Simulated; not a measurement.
## Yb and Y sharing the Yb sites of YbGe2Ru2

Level of theory: PBE, collinear spin where a start has a moment, scalar-relativistic; plane waves to 420 eV (PAW set soft_2), k-mesh 4×4×4.

End member YbGe2Ru2, relaxed:

```cif
data_structure
_symmetry_space_group_name_H-M 'P 1'
_symmetry_Int_Tables_number 1
_cell_length_a 5.8380
_cell_length_b 5.8380
_cell_length_c 6.0175
_cell_angle_alpha 90.000
_cell_angle_beta 90.000
_cell_angle_gamma 117.956
_cell_volume 181.16
loop_
_atom_site_label
_atom_site_type_symbol
_atom_site_fract_x
_atom_site_fract_y
_atom_site_fract_z
_atom_site_occupancy
Yb1 Yb 0.50000 0.50000 0.50000 1
Yb2 Yb 0.00000 0.00000 0.00000 1
Ru1 Ru 0.50000 0.00000 0.25000 1
Ru2 Ru 0.00000 0.50000 0.75000 1
Ru3 Ru 0.50000 0.00000 0.75000 1
Ru4 Ru 0.00000 0.50000 0.25000 1
Ge1 Ge 0.86958 0.13042 0.50000 1
Ge2 Ge 0.36958 0.63042 0.00000 1
Ge3 Ge 0.13042 0.86958 0.50000 1
Ge4 Ge 0.63042 0.36958 0.00000 1
```

The end members, relaxed in this structure: Yb: 18.12 Å³ an atom; Y: 17.97 Å³ an atom. The 2 Yb sites of a small cell are then shared, which at 1:1 leaves one ordered arrangement, and cell and atoms relax.

Question: Do the two mix?

Answer: 

```
sites taken  mixing energy (meV a mixed site)  volume (Å³ an atom)  volume over the mean of the ends (%)
  1 Yb, 1 Y                               4.6                18.04                                   0.0
```

Mixing costs or gains less than 20 meV a site, which is within the noise of k mesh and relaxation, so the sign isn't settled. Ideal mixing entropy is worth up to 18 meV a site at 300 K and 60 meV at 1000 K, so the crystal should mix when hot. The end members were relaxed in their own small cells and meshes; in the cell and mesh used here they stand at 0.00 and -0.12 GPa, the mixed cells at up to 0.09 GPa, so excess volumes under about 1 % aren't settled.

One relaxed mixed cell (YbYGe4Ru4):

```
mixed
1.0
    -2.1254   -2.1269    4.9877
    -2.1271   -2.1248   -4.9876
     4.2540   -4.2532    0.0016
Y Yb Ru Ge
1 1 4 4
Direct
  0.5010 0.4981 0.5016
  0.0010 0.9983 0.0017
  0.5009 0.9982 0.2511
  0.0011 0.4983 0.7522
  0.5009 0.9981 0.7522
  0.0010 0.4980 0.2511
  0.8705 0.1285 0.5016
  0.3709 0.6283 0.0016
  0.1312 0.8677 0.5016
  0.6313 0.3681 0.0017
```

Caveats: 4f shell without a U, which puts 4f levels too near the Fermi level; a moment set at the start was lost; open f or d shells may hold a state above the lowest; a small cell repeats its arrangement periodically, so this isn't a truly random crystal; the end members kept the symmetry of the structure while the mixed cells were free to distort, which can lower these; an end member made by putting another element on the site need not exist, and other phases weren't compared.

Wall time of the runs, where recorded: PBE single point (2 runs, 10 atoms), 3.9 to 5.9 s each; PBE cell relaxation (6 runs, 5 to 10 atoms), 14 s to 2.1 min each. They ran on 8 threads of Arm Neoverse V2. Launch command: `dft run input.yaml --threads 8 --pin off --max-ram 14336MiB --backend cpu --events-out ev --progress --plain --runs-dir out`. The times give a sense of scale, and aren't a controlled comparison. The hosts were shared with other jobs. The program was a development build.
